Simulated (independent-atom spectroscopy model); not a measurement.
# X-ray reflectivity of WO₃ / LiF / InP / GaN / GaAs

Model calculation of the specular X-ray reflectivity by Parratt recursion with Névot-Croce roughness and Henke factors; no beam divergence or background; θ is the grazing angle of incidence, not 2θ. Photon energy 8047.8 eV; layers from the top.

```
layer  density (g/cm³)  thickness (nm)  roughness of its top (nm)
  WO₃             6.47            2.74                       0.73
  LiF             2.43            4.51                       0.59
  InP              4.1            44.4                       0.62
  GaN             5.98             1.7                       0.16
 GaAs             5.32       substrate                       0.57
```

```
θ (°)  log₁₀ R
 0.07    -0.01
 0.09    -0.02
 0.11    -0.02
 0.13    -0.03
 0.15    -0.03
 0.17    -0.04
 0.19    -0.05
 0.21    -0.06
 0.23    -0.08
 0.25    -0.13
 0.27    -0.28
 0.29    -0.72
 0.31    -1.50
 0.33    -1.42
 0.35    -1.87
 0.37    -1.44
 0.39    -1.79
 0.41    -1.67
 0.43    -1.45
 0.45    -1.63
 0.47    -1.76
 0.49    -1.54
 0.51    -1.55
 0.53    -1.78
 0.55    -1.79
 0.57    -1.65
 0.59    -1.72
 0.61    -1.96
 0.63    -1.96
 0.65    -1.84
 0.67    -1.93
 0.69    -2.20
 0.71    -2.22
 0.73    -2.08
 0.75    -2.18
 0.77    -2.50
 0.79    -2.56
 0.81    -2.38
 0.83    -2.46
 0.85    -2.84
 0.87    -2.96
 0.89    -2.70
 0.91    -2.75
 0.93    -3.18
 0.95    -3.35
 0.97    -2.98
 0.99    -2.99
 1.01    -3.43
 1.03    -3.67
 1.05    -3.19
 1.07    -3.15
 1.09    -3.55
 1.11    -3.91
 1.13    -3.38
 1.15    -3.27
 1.17    -3.59
 1.19    -4.17
 1.21    -3.63
 1.23    -3.42
 1.25    -3.64
```

The reflectivity stays below one half from 0.29° on. Away from its ends the grid shows 13 minima deeper than 0.02 in log₁₀ R, and log₁₀ R is -3.6 at 1.25°.
